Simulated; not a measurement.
Ge3N4 in space group P6_3/m (No. 176; Ge on 6h, N on 6h, N on 2c) at seven volumes, the unnamed program at the PBEsol level (PAW), shape and atoms relaxed at each. One row is withheld.

```
V (Å³/atom)  P (GPa)  gap on the k-mesh (eV)
-----------  -------  ----------------------
11.271         21.10                    3.04
11.642         13.03                    2.73
12.014          6.04                    2.41
12.385          0.00                    2.09
12.757         -5.19                    1.77
13.128         -9.64                    1.45
13.500             ?                       ?
```

Task: Fit the shown pressures and predict the withheld one.

Result: P = (3/2)B₀(x^(7/2) − x^(5/2))[1 + (3/4)(B′ − 4)(x − 1)] with x = (V₀/V)^(2/3). Least squares on the six rows gives V₀ = 12.386 Å³/atom, B₀ = 186 GPa, B′ = 3.91. At V = 13.500, x = 0.9442 and P = -13.54 GPa. The run itself gave -13.44 GPa.

Task: Do the same for the gap.

Result: A parabola in y = ln(V/V₀) gives E_g = 2.09 + (-10.7)y + (-6)y² eV; at y = 0.0861 that is 1.13 eV. The run gave 1.14 eV.

The cell was relaxed with PBEsol under the symmetry of its start. Spin–orbit coupling is left out wherever it is not named.

Potentials: the later of the program's two PAW sets.
